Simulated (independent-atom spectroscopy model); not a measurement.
# X-ray reflectivity of In₂O₃ / B₄C / Pd / TiO₂ / InP

Simulated: specular X-ray reflectivity by Parratt recursion with Névot-Croce roughness and Henke factors; no beam divergence or background; θ is the grazing angle of incidence, not 2θ. Photon energy 17479.3 eV; layers from the top.

```csv
layer,density (g/cm³),thickness (nm),roughness of its top (nm)
In₂O₃,6.54,12.9,0.61
B₄C,2.27,30,0.56
Pd,11.34,12.6,0.81
TiO₂,4.18,3.55,0.32
InP,4.81,substrate,0.28
```

(θ (°), log₁₀ R): (0.060, -0.01), (0.070, -0.01), (0.080, -0.01), (0.090, -0.01), (0.100, -0.02), (0.110, -0.04), (0.120, -0.02), (0.130, -0.03), (0.140, -0.13), (0.150, -0.03), (0.160, -0.05), (0.170, -0.11), (0.180, -0.32), (0.190, -0.09), (0.200, -0.17), (0.210, -0.41), (0.220, -0.41), (0.230, -0.65), (0.240, -1.25), (0.250, -1.17), (0.260, -1.46), (0.270, -1.33), (0.280, -1.35), (0.290, -2.45), (0.300, -1.56), (0.310, -1.19), (0.320, -1.39), (0.330, -2.00), (0.340, -1.94), (0.350, -1.97), (0.360, -2.71), (0.370, -2.91), (0.380, -2.73), (0.390, -2.81), (0.400, -2.23), (0.410, -2.17), (0.420, -2.91), (0.430, -2.80), (0.440, -2.10), (0.450, -2.10), (0.460, -2.61), (0.470, -3.11), (0.480, -2.68), (0.490, -2.84), (0.500, -3.56), (0.510, -3.44), (0.520, -3.56), (0.530, -3.94), (0.540, -3.10), (0.550, -3.04)

The reflectivity stays below one half from 0.21° on. Away from its ends the grid shows 13 minima deeper than 0.02 in log₁₀ R, and log₁₀ R is -3.0 at 0.55°. Above the critical angle this step would barely resolve the fastest fringes.
